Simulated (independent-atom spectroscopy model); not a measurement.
**X-ray reflectivity of NiO / BN / GaAs**

Calculated: specular X-ray reflectivity by Parratt recursion with Névot-Croce roughness and Henke factors; no beam divergence or background; θ is the grazing angle of incidence, not 2θ. Photon energy 6930.3 eV; layers from the top.

```
layer  density (g/cm³)  thickness (nm)  roughness of its top (nm)
  NiO             5.82            5.18                       0.22
   BN             2.06            11.7                       0.93
 GaAs             5.32       substrate                       0.58
```

(θ (°), log₁₀ R): (0.100, -0.01), (0.150, -0.01), (0.200, -0.01), (0.250, -0.02), (0.300, -0.09), (0.350, -0.11), (0.400, -0.36), (0.450, -0.71), (0.500, -1.21), (0.550, -1.45), (0.600, -1.35), (0.650, -1.36), (0.700, -1.52), (0.750, -1.86), (0.800, -2.40), (0.850, -2.82), (0.900, -2.64), (0.950, -2.58), (1.000, -2.77), (1.050, -3.27), (1.100, -4.00), (1.150, -3.36), (1.200, -3.04), (1.250, -3.00), (1.300, -3.16), (1.350, -3.45), (1.400, -3.62), (1.450, -3.45), (1.500, -3.32), (1.550, -3.32), (1.600, -3.48), (1.650, -3.77), (1.700, -4.02), (1.750, -3.96), (1.800, -3.84), (1.850, -3.83), (1.900, -3.98), (1.950, -4.24), (2.000, -4.41), (2.050, -4.31)

The reflectivity stays below one half from 0.4° on. Away from its ends the grid shows 6 minima deeper than 0.02 in log₁₀ R, and log₁₀ R is -4.3 at 2.05°.
